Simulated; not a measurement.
A run. Input:

Input:
```yaml
crystal:
  lattice:
    - [1.6931832009, -6.3940303966, 0.0]
    - [1.6931832009, 6.3940303966, 0.0]
    - [0.0, 0.0, 5.8836732044]
  atoms:
    - { symbol: Mo, position: [0.9017890225, 0.0982109775, 0.4984059965] }
    - { symbol: Mo, position: [0.0982109775, 0.9017890225, 0.9984059965] }
    - { symbol: Sb, position: [0.5611498504, 0.4388501496, 0.3603661904] }
    - { symbol: Sb, position: [0.4388501496, 0.5611498504, 0.8603661904] }
    - { symbol: Sb, position: [0.290107954, 0.709892046, 0.2162378131] }
    - { symbol: Sb, position: [0.709892046, 0.290107954, 0.7162378131] }
kpoints:
  mp_grid: { grid: [12, 12, 7] }
basis: { xc_grid: 2 }
hamiltonian:
  xc: pbesol
  pseudopotentials: { kind: paw }
scf:
  occupations: { method: gaussian, width: 0.05 }
relax:
  f_tol: 0.002
  max_steps: 60
  cell: { stress_tol: 0.008 }
output: { eigenvalues: true }
```

Output (shortened):

```
Pseudopotential: Mo, paw, valence charge 14
Pseudopotential: Sb, paw, valence charge 15
Functional definition: PBEsol
Crystal: 6 atoms, lattice volume = 127.396 Å³
Basis set: ecut = 420 eV, 2495 PW (Γ), exchange–correlation on 90×90×80 points (8 copies of the dense FFT grid, shifted against one another)
Bands: 53, of which v1, the nominal top of the filled ones, is band 44 counted from 1 (43 counted from 0)
Symmetry: 4 space group operations
Space group: Cmc21 (ITA 36), of the structure as read, at distance tolerance 5.0e-5 Å
k-points: 172 of 1008 (time reversal used)
SCF 1 converged in 7 iterations: F = -35427.065466 eV  dr2 = 2.06e-8
relax step   1: F+E_penalty+E_count = -35427.06546625 eV  Δ(F+E_penalty+E_count) = +0.000e0 eV  max|allowed force component| = 1.191e-2 eV/Å  Δτ_max = 0.0000 Å  P = -0.058 GPa  Ω = 127.396 Å³  (7 SCF iters, dr2 threshold 1.00e-7 eV, accepted)
Crystal: 6 atoms, lattice volume = 127.136 Å³
Basis set: ecut = 420 eV, 2491 PW (Γ), exchange–correlation on 90×90×80 points (8 copies of the dense FFT grid, shifted against one another)
SCF 2 converged in 6 iterations: F = -35427.064798 eV  dr2 = 1.02e-8
relax step   2: F+E_penalty+E_count = -35427.06479814 eV  Δ(F+E_penalty+E_count) = +6.681e-4 eV  max|allowed force component| = 4.063e-2 eV/Å  Δτ_max = 0.0092 Å  P = +0.176 GPa  Ω = 127.136 Å³  energy of the carried Pulay correction = +7.735e-5 eV  (6 SCF …
Crystal: 6 atoms, lattice volume = 127.330 Å³
Basis set: ecut = 420 eV, 2487 PW (Γ), exchange–correlation on 90×90×80 points (8 copies of the dense FFT grid, shifted against one another)
SCF 3 converged in 9 iterations: F = -35427.065958 eV  dr2 = 1.45e-12
relax step   3: F+E_penalty+E_count = -35427.06595793 eV  Δ(F+E_penalty+E_count) = -4.917e-4 eV  max|allowed force component| = 5.717e-3 eV/Å  Δτ_max = 0.0038 Å  P = +0.008 GPa  Ω = 127.330 Å³  energy of the carried Pulay correction = +1.962e-5 eV  (9 SCF iters, accepted)
Crystal: 6 atoms, lattice volume = 127.335 Å³
SCF 4 converged in 6 iterations: F = -35427.065961 eV  dr2 = 9.38e-11
relax step   4: F+E_penalty+E_count = -35427.06596108 eV  Δ(F+E_penalty+E_count) = -3.149e-6 eV  max|allowed force component| = 4.286e-3 eV/Å  Δτ_max = 0.0013 Å  P = +0.016 GPa  Ω = 127.335 Å³  energy of the carried Pulay correction = +1.825e-5 eV  (6 SCF …
Crystal: 6 atoms, lattice volume = 127.345 Å³
SCF 5 converged in 6 iterations: F = -35427.065963 eV  dr2 = 1.65e-11
relax step   5: F+E_penalty+E_count = -35427.06596308 eV  Δ(F+E_penalty+E_count) = -2.001e-6 eV  max|allowed force component| = 5.260e-4 eV/Å  Δτ_max = 0.0006 Å  P =  0.000 GPa  Ω = 127.345 Å³  energy of the carried Pulay correction = +1.533e-5 eV  (6 SCF …
Crystal: 6 atoms, lattice volume = 127.345 Å³
SCF 6 converged in 9 iterations: F = -35427.065944 eV  dr2 = 3.45e-17
relax step   6: F+E_penalty+E_count = -35427.06594402 eV  Δ(F+E_penalty+E_count) = +1.906e-5 eV  max|allowed force component| = 5.259e-4 eV/Å  Δτ_max = 0.0000 Å  P = +0.000 GPa  Ω = 127.345 Å³  stress off target by 3.22e-3 GPa  SCF on the basis re-selected at …
SCF converged after 9 iterations
Stability not checked: this state was not tested for a lower state beside it, because too few of the mixer's solves of this state at the end of the SCF gave a …
Free energy (F): -35427.065944 eV
Harris-Foulkes:  -35427.065944 eV  (|F-HF|=0.00e0)
Internal energy: -35427.064590 eV  (E = F + TS)
E sigma→0 (E₀):  -35427.065267 eV
Entropy (-TS):   -0.001354 eV (-0.226 meV/atom)
Fermi energy:    15.021104 eV
--- Per-component energies (eV) ---
  E_band       = -642.146698
  E_kinetic    = 1722.906014
  E_local      = -7358.649198  (includes V_loc(G=0)·N_el)
  E_nonlocal   = 1756.080570
  E_hartree    = 3183.462809
  E_xc         = -918.255883
  E_vxc        = -848.425426  (∫ρ·V_xc dr)
  E_paw        = -24295.085664  (= ΣΔE_a)
  E_vpaw       = -2280.984353  (= ΣTr[D̂ρ^β])
  E_aug_tail   = 0.000077  (compensation charges beyond the density's cutoff)
  E_ewald      = -9519.269343
  E_core_change = 1.746027  (= ΣΔE_core)
  E_smearing   = -0.001354  (= −TS)
  E_closure    =  0.000000  (closes the sum)
  Σ components = -35427.065944   (vs F -35427.065944, Δ=0.00e0)
--- Forces (eV/Å), atoms counted from 1 ---
  atom   1  Mo     0.00000000     0.00047902    -0.00009488
  atom   2  Mo     0.00000000    -0.00047902    -0.00009488
  atom   3  Sb     0.00000000    -0.00014975     0.00052587
  atom   4  Sb     0.00000000     0.00014975     0.00052587
  atom   5  Sb     0.00000000    -0.00004369    -0.00043099
  atom   6  Sb     0.00000000     0.00004369    -0.00043099
  max |Σ_I F_I| component: 2.63e-9 eV/Å
--- Stress (GPa, compression-positive) ---
        0.003219       0.000000       0.000000
        0.000000      -0.003048       0.000000
        0.000000       0.000000      -0.000167
  P = ⅓ Tr σ = 0.0000 GPa (0.000 kbar)
--- Band table (eV; the first three rows and the last of 172) ---
  k-point 0: bands = ["-45.6278", "-45.6263", "-19.8334", "-19.8319", "-19.7968", "-19.7761", "-19.7493", "-19.7339", "-14.0933", "-14.0888", "-13.9964", "-13.9845", "-13.9828", "-13.9766", "-13.9553", "-13.9475", "-13.9402", "-13.9390", "-13.9350", …
  k-point 1: bands = ["-45.6277", "-45.6264", "-19.8333", "-19.8320", "-19.7960", "-19.7776", "-19.7482", "-19.7345", "-14.0932", "-14.0894", "-13.9958", "-13.9840", "-13.9832", "-13.9762", "-13.9564", "-13.9487", "-13.9403", "-13.9375", "-13.9364", …
  k-point 2: bands = ["-45.6275", "-45.6266", "-19.8332", "-19.8322", "-19.7936", "-19.7812", "-19.7454", "-19.7362", "-14.0929", "-14.0908", "-13.9939", "-13.9846", "-13.9821", "-13.9754", "-13.9585", "-13.9520", "-13.9403", "-13.9383", "-13.9332", …
  k-point 171: bands = ["-45.6272", "-45.6269", "-19.8332", "-19.8322", "-19.7907", "-19.7879", "-19.7397", "-19.7384", "-14.0897", "-14.0880", "-13.9936", "-13.9871", "-13.9841", "-13.9831", "-13.9614", "-13.9601", "-13.9385", "-13.9370", "-13.9212", …
--- Relaxed structure (5 steps of the walk, 4 accepted, 1 SCFs on fresh bases) ---
  F+E_penalty+E_count = -35427.06594402 eV   max|allowed force component| = 5.259e-4 eV/Å   (the final SCF, on the basis selected at the relaxed cell)
  cell:  # Å, volume = 127.3448 Å³
    - [1.688339428045964, -6.399098131733855, 0.0]
    - [1.688339428045964, 6.399098131733855, 0.0]
    - [0.0, 0.0, 5.893489930428571]
  atoms:
    - { symbol: Mo, position: [0.9015558304300069, 0.09844416956999313, 0.4986923117785082] }
    - { symbol: Mo, position: [0.09844416956999313, 0.9015558304300069, 0.9986923117785084] }
    - { symbol: Sb, position: [0.5609610401256374, 0.43903895987436253, 0.36055479334499463] }
    - { symbol: Sb, position: [0.43903895987436253, 0.5609610401256374, 0.8605547933449944] }
    - { symbol: Sb, position: [0.2902969684028558, 0.7097030315971442, 0.2157628948764973] }
    - { symbol: Sb, position: [0.7097030315971442, 0.2902969684028558, 0.7157628948764971] }
```

Cost: about 10 core-minutes (a rough figure) on shared cores.

Space group Cmc2_1. The start of the workflow was typed in or built on a structure type; neither database checked (COD, Materials Project) lists it. Whether it is the stable phase at ambient conditions was not checked. Symmetry was held in the PBEsol relaxation; whether a distortion lowers the energy is not shown. The run is not spin-polarised. Spin–orbit coupling is left out wherever it is not named.

Potentials: the later of the program's two PAW sets.

The program is a plane-wave DFT code.
